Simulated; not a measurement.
Bi₂S₃, one structure, two calculations

Cell: an entry of the Crystallography Open Database (COD), ions relaxed with PBE at fixed cell.

```cif
data_Bi2S3
_symmetry_space_group_name_H-M 'Pnma'
_symmetry_Int_Tables_number 62
_cell_length_a 11.3160
_cell_length_b 3.9709
_cell_length_c 11.1780
_cell_angle_alpha 90.000
_cell_angle_beta 90.000
_cell_angle_gamma 90.000
loop_
_atom_site_label
_atom_site_type_symbol
_atom_site_symmetry_multiplicity
_atom_site_Wyckoff_symbol
_atom_site_fract_x
_atom_site_fract_y
_atom_site_fract_z
Bi1 Bi 4 c 0.4878 0.2500 0.3250
Bi5 Bi 4 c 0.3377 0.7500 0.0320
S9 S 4 c 0.2838 0.2500 0.1928
S13 S 4 c 0.5496 0.7500 0.1292
S17 S 4 c 0.3775 0.7500 0.4441
```

One atom of each set is listed.

First run. All values are calculated (DFT, PBE, plane waves and PAW, scalar-relativistic, 420 eV cutoff, Γ-centred 3×7×3 k-points, Fermi–Dirac smearing 0.02 eV), not measured.

```
site  V_zz (10²¹ V/m²)     η
 Bi1              7.18  0.89
 Bi5            -18.54  0.09
  S9             -2.52  0.33
 S13             -4.12  0.96
 S17             -8.71  0.11
```

Second run. The same atoms and settings, except that the functional is r2SCAN and the cutoff is 500 eV.

Problem. What does the second run give?

Solution. 

```csv
site,V_zz,η,change of V_zz
Bi1,8.43,0.87,+1.25
Bi5,-21.2,0.09,-2.62
S9,-2.68,0.20,-0.16
S13,4.39,0.93,–
S17,-8.79,0.13,-0.08
```

The largest change of V_zz along a kept axis is on Bi5, from -18.54 to -21.2. In per cent, |V_zz| changes by +14 to +17 on Bi, +1 to +6 on S (all sites that start above 0.5, bar those whose gradient vanishes or changes sign or whose main axis turns by over 40°). On S13 the largest principal value lies along another axis in the second run, so the two V_zz can't be compared directly.

Spin–orbit coupling is left out, which by the program's warning shifts gradients at and beside heavy atoms such as Bi by some per cent, and by up to a factor of two.

Of two timed runs behind this (inputs of 20 atoms), the shorter took 3.1 min of wall time and the longer 4.5 min, on 2 threads of Arm Neoverse N1. Launch command: `dft run input.yaml --threads 2 --pin off --max-ram 5120MiB --backend cpu --events-out ev --progress --plain --runs-dir out`. The hosts were shared, so the times are rough. The program was a development build.
